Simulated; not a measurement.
Given:

SiS2:
```cif
data_S8Si4
_chemical_formula_sum 'Si4 S8'
_space_group_name_H-M_alt 'I-42d'
_space_group_IT_number 122
_space_group_name_Hall 'I -4 2bw'
_cell_length_a 5.55463
_cell_length_b 5.55463
_cell_length_c 8.69629
_cell_angle_alpha 90.000
_cell_angle_beta 90.000
_cell_angle_gamma 90.000
loop_
_atom_site_label
_atom_site_type_symbol
_atom_site_symmetry_multiplicity
_atom_site_Wyckoff_symbol
_atom_site_fract_x
_atom_site_fract_y
_atom_site_fract_z
_atom_site_occupancy
Si1 Si 4 a 0.00000 0.00000 0.00000 1
S1 S 8 d 0.25000 0.28239 0.37500 1
```
(The calculation used a cell of 6 atoms; values per cell refer to that cell.)

This is the r²SCAN-relaxed structure.

Q: All from r²SCAN in a plane-wave PAW code, unless another level is named. Predict the hole effective mass.

A: 0.94, 1.0, 1.6 mₑ (principal values).

Q: Predict the band gap.

A: 3.54 eV (indirect).

Q: Predict the electron effective mass.

A: 0.38, 0.61, 0.61 mₑ (principal values).

Q: Give the weight of the valence-edge state by species (Voronoi cells).

A: S 93 %, Si 7 %.

Q: Give the conduction-band minimum.

A: at Γ.

The first step of the workflow began from a Materials Project structure, measured or hypothetical; the Crystallography Open Database files this formula in space group No. 122, but the cells were not matched. Its standing as an ambient phase is unchecked. Symmetry was held in the r²SCAN relaxation; whether a distortion lowers the energy is not shown.

Potentials: the later of the program's two PAW sets.
